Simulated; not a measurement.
ZrBeB: distorted cells

These are results of an electronic-structure code, DFT PBE, scalar-relativistic, plane waves, PAW, not measurements.

Plane waves to 420 eV, a k mesh through Γ of 12×12×10 on the computed 3-atom cell and Gaussian smearing (0.10 eV); no spin polarisation.

Reference cell:

```yaml
crystal:
  lattice:
    - [3.41327, 0.00000, 0.00000]
    - [-1.70663, 2.95598, 0.00000]
    - [0.00000, 0.00000, 3.49602]
  atoms:
    - { symbol: Zr, position: [0.00000, 0.00000, 0.00000] }
    - { symbol: Be, position: [0.33333, 0.66667, 0.50000] }
    - { symbol: B, position: [0.66667, 0.33333, 0.50000] }
```

Each variant moves atoms of this cell by the vectors given, if any (Å), and then applies a symmetric strain (tensor components, Cartesian axes). The reference cell isn't relaxed at this level. Energies are per atom at zero smearing, counted from the lowest variant. Pressure is positive in compression.

1. strain (xx yy zz yz xz xy, %) 0.55 2.55 1.11 0.03 -1.89 -2.00; moves: Zr1 (-0.091, -0.054, 0.142); Be2 (-0.010, -0.057, -0.085); B3 (0.100, 0.111, -0.057)
2. strain (xx yy zz yz xz xy, %) 3.96 3.77 1.53 3.00 -0.93 -0.60; moves: Zr1 (0.008, -0.027, -0.008); Be2 (0.005, 0.030, -0.015); B3 (-0.013, -0.003, 0.023)
3. strain (xx yy zz yz xz xy, %) -0.73 -0.69 -1.40 -0.09 -0.03 -0.50; moves: Zr1 (-0.004, 0.008, 0.033); Be2 (0.002, 0.016, -0.010); B3 (0.002, -0.024, -0.024)

| result | ΔE (meV/atom) | P (GPa) | largest force (eV/Å) |
| --- | --- | --- | --- |
| A | 68.5 | -12.96 | 0.40 |
| B | 166.8 | -1.55 | 2.45 |
| C | 0.0 | 4.87 | 0.45 |

Problem. Which variant gave which result?

Solution. A is 2, B is 1, C is 3. The pressure falls as the cell grows: from the smallest volume to the largest the variants are 3, 1, 2.

Cost: 3 timed runs behind this (PBE single point; inputs of 3 atoms) took 43 to 59 s of wall time each, on one thread (processor not recorded). Launch command: `dft run input.yaml --threads 1 --pin off --max-ram 1331MiB --backend cpu --events-out ev --progress --plain --runs-dir out`. The program was a development build.
